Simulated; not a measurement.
Li3Bi (Fm-3m), relaxed with PBE (plane waves, PAW): a = 6.7228 Å, b = 6.7228 Å, c = 6.7228 Å, α = 90.00°, β = 90.00°, γ = 90.00°.

| Property | Result |
|---|---|
| gap (eV) | 0.37 |
| ΔH_f (eV/atom) | -0.54 |

Question: The same phase is relaxed and computed with r²SCAN in the same code. What are the cell and these values now?

Answer: a = 6.7009 Å, b = 6.7009 Å, c = 6.7009 Å, α = 90.00°, β = 90.00°, γ = 90.00°.

- gap (eV): 0.76
- ΔH_f (eV/atom): -0.62

Standing as an ambient phase not checked: Li3Bi, Fm-3m (Li on 8c, Li on 4b, Bi on 4a). Perhaps ordered models of mixed-site phases: Li3Bi, Fm-3m (Li on 8c, Li on 4b, Bi on 4a). All cells were relaxed under the symmetry of their starts (and spin orders); stability against distortions was not tested throughout. Scalar-relativistic: spin–orbit coupling is off unless named, which matters more the heavier the elements.

Potentials: the later of the program's two PAW sets.

The program is a plane-wave DFT code.

Formation energies count from the lowest solids of the elements computed at the same level, not from gases.
